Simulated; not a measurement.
EuPb3:
```cif
data_EuPb3
_chemical_formula_sum 'Pb3 Eu1'
_space_group_name_H-M_alt 'P 1'
_space_group_IT_number 1
_cell_length_a 4.93044
_cell_length_b 4.93044
_cell_length_c 4.93044
_cell_angle_alpha 90.000
_cell_angle_beta 90.000
_cell_angle_gamma 90.000
loop_
_space_group_symop_operation_xyz
  'x, y, z'
loop_
_atom_site_label
_atom_site_type_symbol
_atom_site_fract_x
_atom_site_fract_y
_atom_site_fract_z
_atom_site_occupancy
Pb1 Pb 0.00000 0.50000 0.50000 1
Pb2 Pb 0.50000 0.00000 0.50000 1
Pb3 Pb 0.50000 0.50000 0.00000 1
Eu1 Eu 0.00000 0.00000 0.00000 1
```
Starting moments (μB, in the order of the atoms Pb Pb Pb Eu): 0.0 0.0 0.0 7.0.

Relaxed with r²SCAN.

Problem. Tabulate the valence density and the electron localisation function along the shortest Pb–Pb contact (3.49 Å), plane-wave PAW r²SCAN.

Solution. 

```
distance from Pb (Å)  density (e/Å³)   ELF
--------------------  --------------  ----
0.35                            6.78  0.02
0.52                            4.24  0.13
0.70                            2.30  0.31
0.87                            1.11  0.40
1.05                            0.56  0.38
1.22                            0.31  0.34
1.39                            0.20  0.32
1.57                            0.15  0.29
1.74                            0.13  0.26
1.92                            0.15  0.29
2.09                            0.20  0.32
2.27                            0.31  0.34
2.44                            0.56  0.38
2.61                            1.11  0.40
2.79                            2.30  0.31
2.96                            4.24  0.13
3.14                            6.78  0.02
```

The density is the valence pseudo-density with augmentation charge, so density and ELF within about 1 Å of a nucleus are not all-electron values.

Space group Pm-3m (Cu3Au type). The workflow started from an entry of the Crystallography Open Database (COD). Its standing as an ambient phase is unchecked. The r²SCAN relaxation kept the symmetry of its start; whether a distortion lowers the energy is not shown. Spin order of the final state: ferromagnetic, the only order run, not a proven ground state. The cell computed holds one magnetic atom, so no antiferromagnetic order was within reach. Caveat: open 4f shells can settle in a state that is not the lowest. Other orbital occupations within this spin state were not tried. No Hubbard U is applied. Scalar-relativistic: spin–orbit coupling is off unless named, which matters more the heavier the elements.

Potentials: the later of the program's two PAW sets.
